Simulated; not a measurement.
A run. Input:

Input:
```yaml
crystal:
  lattice:
    - [4.568449113, 0.0, 0.0]
    - [-2.2842245565, 3.9563929878, 0.0]
    - [0.0, 0.0, 2.8235760628]
  atoms:
    - { symbol: Ti, position: [0.0, 0.0, 0.0] }
    - { symbol: Ti, position: [0.3333333333, 0.6666666667, 0.5] }
    - { symbol: Ti, position: [0.6666666667, 0.3333333333, 0.5] }
kpoints:
  mp_grid: { grid: [10, 10, 14] }
hamiltonian:
  xc: r2scan
  pseudopotentials: { kind: paw }
scf:
  occupations: { method: gaussian, width: 0.1 }
relax:
  f_tol: 0.01
  max_steps: 60
  cell: { stress_tol: 0.015 }
output: { eigenvalues: true }
```

Output (shortened):

```
Pseudopotential: Ti, paw, valence charge 12
Functional definition: r2SCAN
Crystal: 3 atoms, lattice volume = 51.035 Å³
Basis set: ecut = 500 eV, 1301 PW (Γ), exchange–correlation on 144×144×96 points (64 copies of the dense FFT grid, shifted against one another)
Bands: 22, of which v1, the nominal top of the filled ones, is band 18 counted from 1 (17 counted from 0)
Symmetry: 24 space group operations
Space group: P6/mmm (ITA 191), of the structure as read, at distance tolerance 3.7e-5 Å
k-points: 112 of 1400
SCF iter   1: F=—  HF=-7513.108768 eV  |F-HF|=—  |Δ(HF+E_count)|=         —  Δρ=1.94e-2  dr2=1.90e-1  dr2_τ=2.76e-2  ethr=1.77e-3  ⟨swp⟩=4.1  Hψ=8486  notcnv=0
preconditioner: auto → none
SCF iter   2: F=—  HF=-7513.170190 eV  |F-HF|=—  |Δ(HF+E_count)|=   6.14e-2  Δρ=1.01e-2  dr2=8.46e-2  dr2_τ=4.62e-3  ethr=5.27e-4  ⟨swp⟩=2.3  Hψ=5342  notcnv=0
SCF iter   3: F=—  HF=-7513.275330 eV  |F-HF|=—  |Δ(HF+E_count)|=   1.05e-1  Δρ=3.55e-2  dr2=1.38e0  dr2_τ=3.70e-2  ethr=2.35e-4  ⟨swp⟩=3.3  Hψ=5100  notcnv=0  recentre
SCF iter   4: F=—  HF=-7513.163932 eV  |F-HF|=—  |Δ(HF+E_count)|=   1.11e-1  Δρ=2.73e-3  dr2=2.00e-3  dr2_τ=2.98e-4  ethr=2.35e-4  ⟨swp⟩=2.2  Hψ=3749  notcnv=0
SCF iter   5: F=—  HF=-7513.166140 eV  |F-HF|=—  |Δ(HF+E_count)|=   2.21e-3  Δρ=2.43e-3  dr2=6.53e-3  dr2_τ=1.70e-4  ethr=5.55e-6  ⟨swp⟩=2.0  Hψ=4925  notcnv=0
SCF iter   6: F=—  HF=-7513.165751 eV  |F-HF|=—  |Δ(HF+E_count)|=   3.90e-4  Δρ=2.58e-4  dr2=2.06e-5  dr2_τ=1.72e-6  ethr=5.55e-6  ⟨swp⟩=2.0  Hψ=3038  notcnv=0
SCF iter   7: F=—  HF=-7513.165771 eV  |F-HF|=—  |Δ(HF+E_count)|=   2.00e-5  Δρ=1.78e-4  dr2=3.23e-5  dr2_τ=7.12e-7  ethr=5.73e-8  ⟨swp⟩=2.0  Hψ=4492  notcnv=0
SCF iter   8: F=—  HF=-7513.165768 eV  |F-HF|=—  |Δ(HF+E_count)|=   2.28e-6  Δρ=3.26e-5  dr2=1.20e-6  dr2_τ=2.85e-8  ethr=5.73e-8  ⟨swp⟩=2.0  Hψ=2899  notcnv=0
SCF iter   9: F=-7513.165768 eV  HF=-7513.165768 eV  |F-HF|=2.80e-9  |Δ(HF+E_count)|=   7.18e-8  Δρ=2.32e-6  dr2=4.16e-9  dr2_τ=1.02e-10  ethr=2.78e-10  ⟨swp⟩=3.1  Hψ=8203  notcnv=0
SCF 1 converged in 9 iterations: F = -7513.165768 eV  dr2 = 4.16e-9
relax step   1: F+E_penalty+E_count = -7513.16576828 eV  Δ(F+E_penalty+E_count) = +0.000e0 eV  max|allowed force component| = 3.331e-16 eV/Å  Δτ_max = 0.0000 Å  P = +0.018 GPa  Ω = 51.035 Å³  (9 SCF iters, dr2 threshold 1.00e-7 eV, accepted)
Crystal: 3 atoms, lattice volume = 51.053 Å³
iter 1 solved again at ethr=3.38e-9 eV; its pass at ethr=3.10e-3 eV (dr2=1.22e-6 eV) is discarded
SCF iter   1: F=—  HF=-7513.165747 eV  |F-HF|=—  |Δ(HF+E_count)|=         —  Δρ=5.42e-5  dr2=1.62e-6  dr2_τ=7.74e-6  ethr=3.38e-9  ⟨swp⟩=2.1  Hψ=14599  notcnv=0
preconditioner: auto → none
SCF iter   2: F=—  HF=-7513.165760 eV  |F-HF|=—  |Δ(HF+E_count)|=   1.29e-5  Δρ=1.12e-4  dr2=1.36e-5  dr2_τ=3.90e-7  ethr=3.38e-9  ⟨swp⟩=2.0  Hψ=4501  notcnv=0  recentre
SCF iter   3: F=—  HF=-7513.165759 eV  |F-HF|=—  |Δ(HF+E_count)|=   6.43e-7  Δρ=6.64e-5  dr2=4.76e-6  dr2_τ=1.53e-7  ethr=3.38e-9  ⟨swp⟩=2.2  Hψ=3569  notcnv=0
SCF iter   4: F=—  HF=-7513.165759 eV  |F-HF|=—  |Δ(HF+E_count)|=   3.22e-7  Δρ=9.16e-6  dr2=1.94e-8  dr2_τ=2.22e-9  ethr=3.38e-9  ⟨swp⟩=2.0  Hψ=3070  notcnv=0
SCF iter   5: F=-7513.165759 eV  HF=-7513.165759 eV  |F-HF|=2.46e-11  |Δ(HF+E_count)|=   2.31e-8  Δρ=1.15e-6  dr2=3.90e-10  dr2_τ=8.13e-11  ethr=2.72e-11  ⟨swp⟩=4.1  Hψ=7837  notcnv=0
SCF 2 converged in 5 iterations: F = -7513.165759 eV  dr2 = 3.90e-10
relax step   2: F+E_penalty+E_count = -7513.16575890 eV  Δ(F+E_penalty+E_count) = +9.381e-6 eV  max|allowed force component| = 6.045e-16 eV/Å  Δτ_max = 0.0000 Å  P = -0.028 GPa  Ω = 51.053 Å³  energy of the carried Pulay correction = -9.978e-6 eV  (5 SCF …
Crystal: 3 atoms, lattice volume = 51.042 Å³
iter 1 solved again at ethr=4.95e-10 eV; its pass at ethr=3.10e-3 eV (dr2=1.78e-7 eV) is discarded
SCF iter   1: F=—  HF=-7513.165764 eV  |F-HF|=—  |Δ(HF+E_count)|=         —  Δρ=2.22e-5  dr2=2.58e-7  dr2_τ=1.83e-6  ethr=4.95e-10  ⟨swp⟩=2.0  Hψ=14784  notcnv=0
preconditioner: auto → none
SCF iter   2: F=—  HF=-7513.165767 eV  |F-HF|=—  |Δ(HF+E_count)|=   3.18e-6  Δρ=3.27e-5  dr2=1.14e-6  dr2_τ=3.49e-8  ethr=4.95e-10  ⟨swp⟩=2.0  Hψ=4534  notcnv=0  recentre
SCF iter   3: F=—  HF=-7513.165767 eV  |F-HF|=—  |Δ(HF+E_count)|=   1.39e-8  Δρ=3.55e-5  dr2=1.37e-6  dr2_τ=4.13e-8  ethr=4.95e-10  ⟨swp⟩=2.4  Hψ=3790  notcnv=0
SCF iter   4: F=-7513.165767 eV  HF=-7513.165767 eV  |F-HF|=4.32e-9  |Δ(HF+E_count)|=   9.51e-8  Δρ=4.32e-6  dr2=4.67e-9  dr2_τ=4.45e-10  ethr=2.39e-11  ⟨swp⟩=3.0  Hψ=9452  notcnv=0
SCF 3 converged in 4 iterations: F = -7513.165767 eV  dr2 = 4.67e-9
relax step   3: F+E_penalty+E_count = -7513.16576677 eV  Δ(F+E_penalty+E_count) = -7.868e-6 eV  max|allowed force component| = 1.480e-16 eV/Å  Δτ_max = 0.0000 Å  P = -0.001 GPa  Ω = 51.042 Å³  energy of the carried Pulay correction = -4.119e-6 eV  (4 SCF …
Crystal: 3 atoms, lattice volume = 51.042 Å³
iter 1 solved again at ethr=1.09e-8 eV; its pass at ethr=3.10e-3 eV (dr2=3.92e-6 eV) is discarded
SCF iter   1: F=—  HF=-7513.165770 eV  |F-HF|=—  |Δ(HF+E_count)|=         —  Δρ=4.32e-6  dr2=4.64e-9  dr2_τ=7.37e-10  ethr=1.09e-8  ⟨swp⟩=3.0  Hψ=15181  notcnv=0
preconditioner: auto → none
SCF iter   2: F=—  HF=-7513.165770 eV  |F-HF|=—  |Δ(HF+E_count)|=   3.70e-8  Δρ=2.26e-6  dr2=1.67e-9  dr2_τ=1.55e-10  ethr=1.29e-11  ⟨swp⟩=2.0  Hψ=4170  notcnv=0
SCF iter   3: F=—  HF=-7513.165770 eV  |F-HF|=—  |Δ(HF+E_count)|=   9.32e-9  Δρ=9.94e-6  dr2=1.09e-7  dr2_τ=2.68e-9  ethr=4.64e-12  ⟨swp⟩=2.0  Hψ=4237  notcnv=0  recentre
SCF iter   4: F=—  HF=-7513.165770 eV  |F-HF|=—  |Δ(HF+E_count)|=   7.76e-9  Δρ=3.52e-7  dr2=5.67e-11  dr2_τ=5.42e-12  ethr=4.64e-12  ⟨swp⟩=2.0  Hψ=4192  notcnv=0
SCF iter   5: F=-7513.165770 eV  HF=-7513.165770 eV  |F-HF|=1.82e-12  |Δ(HF+E_count)|=  1.27e-11  Δρ=1.06e-7  dr2=1.63e-12  dr2_τ=5.24e-13  ethr=1.00e-12  ⟨swp⟩=3.9  Hψ=9865  notcnv=0
SCF 4 converged in 5 iterations: F = -7513.165770 eV  dr2 = 1.63e-12
relax step   4: F+E_penalty+E_count = -7513.16577021 eV  Δ(F+E_penalty+E_count) = -3.440e-6 eV  max|allowed force component| = 8.905e-17 eV/Å  Δτ_max = 0.0000 Å  P = -0.002 GPa  Ω = 51.042 Å³  stress off target by 2.27e-3 GPa  SCF on the basis re-selected at …
basis re-selected at this cell: Δ(F+E_penalty+E_count) = -3.440e-6 eV, ΔP =  0.000 GPa vs the last step
the relaxation is at rest under the 24 symmetry operations that the run kept from its start: a minimum is not shown …
SCF converged after 5 iterations
Stability not checked: this state was not tested for a lower state beside it, because too few of the mixer's solves of this state at the end of the SCF gave a …
Free energy (F): -7513.165770 eV
Harris-Foulkes:  -7513.165770 eV  (|F-HF|=1.82e-12)
Internal energy: -7513.155346 eV  (E = F + TS)
E sigma→0 (E₀):  -7513.160558 eV
Entropy (-TS):   -0.010424 eV (-3.475 meV/atom)
Fermi energy:    13.625244 eV
--- Per-component energies (eV) ---
  E_band       = -501.733161
  E_kinetic    = 818.403379
  E_local      = -2403.834005  (includes V_loc(G=0)·N_el)
  E_nonlocal   = 22.147130
  E_hartree    = 986.822947
  E_xc         = -278.957757
  E_vxc        = -398.694432  (∫ρ·V_xc dr)
  E_paw        = -3170.443179  (= ΣΔE_a)
  E_vpaw       = -540.787468  (= ΣTr[D̂ρ^β])
  E_aug_tail   = 0.000292  (compensation charges beyond the density's cutoff)
  E_vtau       = 27.386052  (kinetic-family band-sum trace: ∫τ·v_τ [+ j·A + Jᵃ·Aᵃ] dr)
  E_ewald      = -3486.533781
  E_core_change = -0.760371  (= ΣΔE_core)
  E_smearing   = -0.010424  (= −TS)
  E_closure    =  0.000000  (closes the sum)
  Σ components = -7513.165770   (vs F -7513.165770, Δ=0.00e0)
  [band-id]    e_kinetic+e_local+e_nonlocal+2·e_hartree+e_vxc+e_vpaw+e_augmentation_tail+e_vtau = -501.733159   (vs E_band -501.733161, Δ=1.88e-6)
--- Forces (eV/Å), atoms counted from 1 ---
  atom   1  Ti     0.00000000     0.00000000     0.00000000
  atom   2  Ti     0.00000000     0.00000000     0.00000000
  atom   3  Ti     0.00000000     0.00000000     0.00000000
  max |Σ_I F_I| component: 0.0 eV/Å
--- Stress (GPa, compression-positive) ---
       -0.002270       0.000000       0.000000
        0.000000      -0.002270       0.000000
        0.000000       0.000000      -0.000313
  P = ⅓ Tr σ = -0.0016 GPa (-0.016 kbar)
--- Band table (eV; the first three rows and the last of 112) ---
  k-point 0: bands = ["-45.6553", "-45.4008", "-45.2332", "-20.9098", "-20.9098", "-20.8333", "-20.8333", "-20.5347", "-20.3207", "-20.2347", "-20.2190", "-20.2190", "7.0677", "11.5879", "12.8304", "12.8304", "12.8521", "12.8521", "13.6445", "14.4359", "15.0573", "15.0573"]
  k-point 1: bands = ["-45.6517", "-45.3986", "-45.2305", "-20.9044", "-20.9044", "-20.8300", "-20.8300", "-20.5567", "-20.3475", "-20.2569", "-20.2195", "-20.2195", "7.1899", "11.6791", "12.7725", "12.7725", "12.7765", "12.7765", "13.8020", "14.5379", "15.0147", "15.0147"]
  k-point 2: bands = ["-45.6416", "-45.3926", "-45.2228", "-20.8892", "-20.8892", "-20.8207", "-20.8207", "-20.6177", "-20.4221", "-20.3185", "-20.2212", "-20.2212", "7.5471", "11.9234", "12.5536", "12.5536", "12.6285", "12.6285", "14.2620", "14.8408", "14.9527", "14.9527"]
  k-point 111: bands = ["-45.5808", "-45.2796", "-45.2567", "-21.0966", "-20.9357", "-20.8952", "-20.7008", "-20.6526", "-20.6354", "-20.5455", "-20.4578", "-20.1581", "10.8317", "11.8356", "12.2458", "12.2722", "12.4441", "12.5812", "14.1186", "14.4978", "14.5013", "14.6468"]
--- Relaxed structure (3 steps of the walk, 3 accepted, 1 SCFs on fresh bases) ---
  F+E_penalty+E_count = -7513.16577021 eV   max|allowed force component| = 8.905e-17 eV/Å   (the final SCF, on the basis selected at the relaxed cell)
  cell:  # Å, volume = 51.0424 Å³
    - [4.568209146208546, 0.0, 0.0]
    - [-2.284104573104273, 3.956185170417022, 0.0]
    - [0.0, 0.0, 2.8242865329453073]
  atoms:
    - { symbol: Ti, position: [0.0, 0.0, 0.0] }
    - { symbol: Ti, position: [0.3333333333333333, 0.6666666666666666, 0.5000000000000001] }
    - { symbol: Ti, position: [0.6666666666666666, 0.3333333333333333, 0.5000000000000001] }
```

Cost: very roughly 60 core-seconds on shared cores.

This is a known high-pressure phase of the composition, computed here at zero pressure and temperature. Symmetry was held in the r²SCAN relaxation; its stability against distortions is not shown here. No spin polarisation was allowed.

Potentials: the later of the program's two PAW sets.

The program is a plane-wave DFT code.
